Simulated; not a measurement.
VPt₃, in the lowest of the structures calculated here: Pm-3m (No. 221), cP4, Cu3Au type; a = b = c = 3.870 Å, α = β = γ = 90.00°; V 1a (0.000, 0.000, 0.000); Pt 3c (0.000, 0.500, 0.500). Level of theory: PBEsol (plane waves to 420 eV, PAW, scalar-relativistic). Element references, the lowest calculated here: Pt (Fm-3m), V (Im-3m).

Total energies (eV/atom, σ → 0; comparable only within this code, potentials and settings):

```
phase         E (eV/atom)
------------  -----------
VPt3 (Pm-3m)   -10009.636
Pt (Fm-3m)     -12383.821
V (Im-3m)       -2885.289
VPt2 (Immm)     -9218.217
```

Question: What is the formation energy of this Pm-3m form of VPt3 from the elements?

Answer: E_f = -10009.636 − [1 × (-2885.289) + 3 × (-12383.821)] / 4 = -0.45 eV/atom (-1.8 eV per formula unit).

Question: Is it stable against the other phases calculated?

Answer: Yes: the most favourable decomposition, VPt3 → Pt + VPt2 (VPt2 Immm, Pt Fm-3m), costs 0.02 eV/atom.

This is the hull of the energies calculated here, no anion corrections; phases that were not calculated are missing from it. Values are rounded to 0.01 eV/atom. Spin-orbit coupling is missing from these energies, which matters for elements this heavy. Spin states reached: ferromagnetic, non-magnetic; non-magnetic ones ran without spin or lost their moments; spin orders were not searched systematically.
